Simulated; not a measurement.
**Sr started on a Ti site in cubic perovskite SrTiO3, 40 atoms, charge −2**

All numbers come from an electronic-structure code (PAW, plane waves, no spin–orbit coupling) at the single k point (¼, ¼, ¼) without its symmetry partners. The atoms were relaxed with PBEsol in a fixed cell; other functionals are single points on those atoms unless said otherwise. The valence top and gap of the host come from its small cell on a dense mesh, with the band extrema sought between the mesh points, lined up by the mean potential, PBEsol gap 1.85 eV, HSE06 (atoms relaxed with HSE06) gap 3.37 eV. The charge correction uses an assumed dielectric constant of 300.

Cell: a = 7.783 Å, b = 7.783 Å, c = 7.783 Å, α = 90.00°, β = 90.00°, γ = 90.00°.

Nearest atoms after relaxation, from the placed atom (for vacancies from the middle of the vacant sites): O at 2.22 Å, O at 2.24 Å, O at 2.25 Å, O at 2.25 Å, O at 2.26 Å, O at 2.28 Å, Sr at 3.33 Å, Sr at 3.40 Å.

Chemical potentials μ are those of reference phases of the elements at zero temperature by the same functional (the usual solids, diamond for C, grey Sn, and the molecules H2, N2, O2, F2, Cl2, Br2 and S8).

| functional | E(defect) − E(host) − Σ nμ + q·E_VBM (eV) | monopole (eV) | alignment (eV) | formation energy at E_F = VBM (eV) | moment (μB) | wall time, shared host |
| --- | --- | --- | --- | --- | --- | --- |
| PBEsol | 8.81 | 0.03 | 1.02 | 9.86 | 0 (no spin) | 4.9 s on NVIDIA GB200 (relaxation) |
| HSE06 (atoms relaxed with HSE06) | 11.59 | 0.03 | 0.96 | 12.58 | 0 (no spin) | 13 s on NVIDIA GB200 (relaxation) |

**Question.** How does the monopole term follow by hand for this cubic cell?

**Answer.** q²·α·e²/(4πε₀)/(2εL) with the Madelung constant α = 2.837 and e²/4πε₀ = 14.40 eV·Å: 4 × 2.837 × 14.40 / (2 × 300 × 7.783) = 0.03 eV.

HSE06 (atoms relaxed with HSE06) one-electron levels near the gap (the ten most localised at most), from the host's valence top, not corrected for the charge's images:

```csv
level (eV),spin,filling,atoms sharing it,element of the atom with most weight
-0.28,both,2.00,13.9,spread
-0.19,both,2.00,22.2,spread
-0.16,both,2.00,19.9,spread
-0.12,both,2.00,19.2,spread
-0.07,both,2.00,22.5,spread
0.01,both,2.00,17.0,spread
0.11,both,2.00,14.7,spread
0.16,both,2.00,13.7,spread
0.30,both,2.00,15.9,spread
0.35,both,2.00,17.4,spread
```

All elements are taken at their own reference at once; growth conditions shift these energies, within the limits that competing phases set.

The ideal cubic host may itself distort, and that gain is in these energies.

One k point and a cell of this size can leave errors of several tenths of an eV in such numbers.
